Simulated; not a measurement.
An input:

Input:
```yaml
crystal:
  lattice:
    - [5.7311221881, 0.0, 0.0]
    - [0.0, 3.5929902894, 0.0]
    - [0.0, 0.0, 6.2779078378]
  atoms:
    - { symbol: Ge, position: [0.8152005687, 0.75, 0.579140923] }
    - { symbol: Ge, position: [0.1847994313, 0.25, 0.420859077] }
    - { symbol: Ge, position: [0.6847994313, 0.25, 0.079140923] }
    - { symbol: Ge, position: [0.3152005687, 0.75, 0.920859077] }
    - { symbol: Pd, position: [0.9967636819, 0.75, 0.1909918438] }
    - { symbol: Pd, position: [0.0032363181, 0.25, 0.8090081562] }
    - { symbol: Pd, position: [0.5032363181, 0.25, 0.6909918438] }
    - { symbol: Pd, position: [0.4967636819, 0.75, 0.3090081562] }
kpoints:
  mp_grid: { grid: [7, 11, 7] }
  band_path:
    path:
      - [[0.0, 0.0, 0.0], [0.5, 0.0, 0.0], [0.5, 0.5, 0.0], [0.0, 0.5, 0.0], [0.0, 0.0, 0.0], [0.0, 0.0, 0.5], [0.5, 0.0, 0.5], [0.5, 0.5, 0.5], [0.0, 0.5, 0.5], [0.0, 0.0, 0.5]]  # Γ-X-S-Y-Γ-Z-U-R-T-Z
      - [[0.5, 0.0, 0.0], [0.5, 0.0, 0.5]]  # X-U
      - [[0.0, 0.5, 0.0], [0.0, 0.5, 0.5]]  # Y-T
      - [[0.5, 0.5, 0.0], [0.5, 0.5, 0.5]]  # S-R
    npoints: 9
hamiltonian:
  xc: r2scan
  pseudopotentials: { paw: { folder: ./paw }, kind: paw }
scf:
  n_extra_bands: 16
  convergence: { dr2_threshold: 0.0000000001 }
  occupations: { method: gaussian, width: 0.05 }
checkpoint: { write: metal.run }
output:
  forces: true
  stress: true
  eigenvalues: true
  cutoff_correction: 700 eV
  dos:
    e_range: [-15.0, 12.0]
    de: 0.05
    nscf_kmesh: { grid: [11, 17, 10] }
    projected: { site_lists: { cell: [Ge, Pd] } }
```

Q: How many symmetry operations and irreducible k-points will the run report?

A: 8 operations, 96 of 539 k-points.

Q: With a cutoff of 500 eV, how many plane waves at Γ?

A: 3291.

It took around 8 core-minutes (rough) on shared server cores.

Space group Pnma. The workflow started from a Materials Project entry (that database holds measured and hypothetical structures alike); the Crystallography Open Database files this formula in space group No. 62, but the cells were not matched. Whether it is the stable phase at ambient conditions was not checked. The cell was relaxed with r²SCAN under the symmetry of its start; its stability against distortions is not shown here. The run is not spin-polarised.

Potentials: the earlier of the program's two PAW sets. The files were generated under PBE; for other functionals the program regenerates the frozen cores, and for LDA and PBEsol the local potential too.

The program is a plane-wave DFT code.
